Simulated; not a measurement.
Input:

AlB₂:
```cif
data_AlB2
_chemical_formula_sum 'Al1 B2'
_space_group_name_H-M_alt 'P 1'
_space_group_IT_number 1
_cell_length_a 2.99547
_cell_length_b 2.99547
_cell_length_c 3.26216
_cell_angle_alpha 90.000
_cell_angle_beta 90.000
_cell_angle_gamma 120.000
loop_
_space_group_symop_operation_xyz
  'x, y, z'
loop_
_atom_site_label
_atom_site_type_symbol
_atom_site_fract_x
_atom_site_fract_y
_atom_site_fract_z
_atom_site_occupancy
Al1 Al 0.00000 0.00000 0.00000 1
B1 B 0.66667 0.33333 0.50000 1
B2 B 0.33333 0.66667 0.50000 1
```

This is the r²SCAN-relaxed structure.

Question: All from plane-wave PAW r²SCAN, unless another level is named. Give the bulk modulus (Birch–Murnaghan fit).

Answer: 184 GPa.

Question: What about the highest zone-centre frequency?

Answer: 987 cm⁻¹.

Space group P6/mmm. The cell was relaxed with r²SCAN under the symmetry of its start; of distortions, only those at the zone centre were tested. As this level gives no gap, phonon frequencies hold no LO–TO term and depend on the k-mesh and smearing (Fermi–Dirac, 0.1 eV here). On the denser mesh and wider smearing of the elastic run this cell carries a stress of 0.7 GPa.

Potentials: the later of the program's two PAW sets.
